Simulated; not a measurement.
Sb2Mo:
```cif
data_Mo4Sb8
_chemical_formula_sum 'Mo4 Sb8'
_space_group_name_H-M_alt 'Cmc21'
_space_group_IT_number 36
_space_group_name_Hall 'C 2c -2'
_cell_length_a 3.37658
_cell_length_b 12.79844
_cell_length_c 5.89386
_cell_angle_alpha 90.000
_cell_angle_beta 90.000
_cell_angle_gamma 90.000
loop_
_atom_site_label
_atom_site_type_symbol
_atom_site_symmetry_multiplicity
_atom_site_Wyckoff_symbol
_atom_site_fract_x
_atom_site_fract_y
_atom_site_fract_z
_atom_site_occupancy
Mo1 Mo 4 a 0.00000 0.09845 0.49870 1
Sb1 Sb 4 a 0.00000 0.43905 0.36054 1
Sb2 Sb 4 a 0.00000 0.70971 0.21577 1
```
(The calculation used a cell of 6 atoms; values per cell refer to that cell.)

Relaxed with PBEsol in a plane-wave PAW code. Indices refer to the conventional cell of Cmc2_1, a = 3.3766 Å, b = 12.7984 Å, c = 5.8939 Å, α = 90.00°, β = 90.00°, γ = 90.00°.

Simulate the powder diffraction pattern (Cu Kα, λ = 1.54184 Å; lines above 1 %) up to 2θ = 90°.

Simulated powder pattern, Cu Kα, λ = 1.54184 Å (kinematic, ideal powder, no thermal factors, no anomalous dispersion; the 30 strongest lines at most, above 1 %, up to 2θ = 90°):

```tsv
2θ (°)	d (Å)	I/Imax (%)	hkl
27.32	3.265	8.8	(110)
30.33	2.947	5.2	(002)
31.32	2.856	59	(111)
31.82	2.812	56	(041)
33.48	2.677	39	(022)
37.23	2.415	100	(131)
41.27	2.188	38	(112)
41.67	2.168	14	(042)
42.37	2.133	9.8	(060)
44.41	2.040	18	(150)
45.21	2.006	12	(061)
46.09	1.969	17	(132)
47.15	1.928	10	(151)
48.47	1.878	22	(023)
54.34	1.688	19	(200)
54.51	1.683	11	(113)
57.30	1.608	10	(170)
64.36	1.447	14	(241)
64.48	1.445	5.8	(063)
65.35	1.428	11	(222)
66.02	1.415	7.5	(153)
66.22	1.411	11	(172)
70.06	1.343	8.2	(114)
70.73	1.332	5.5	(242)
73.29	1.292	5.5	(261)
75.76	1.256	11	(223)
76.57	1.244	5.8	(173)
80.15	1.197	8.7	(192)
80.40	1.194	11	(154)
88.11	1.109	5.1	(115)
```

The start of the workflow was typed in or built on a structure type; neither database checked (COD, Materials Project) lists it. Whether it is the stable phase at ambient conditions was not checked. The cell was relaxed with PBEsol under the symmetry of its start; whether a distortion lowers the energy is not shown. No spin polarisation was allowed. The volume moved by -18 % from the start of the relaxation. Scalar-relativistic: spin–orbit coupling is off unless named, which matters more the heavier the elements.

Potentials: the earlier of the program's two PAW sets. The files were generated under PBE; for other functionals the program regenerates the frozen cores, and for LDA and PBEsol the local potential too.
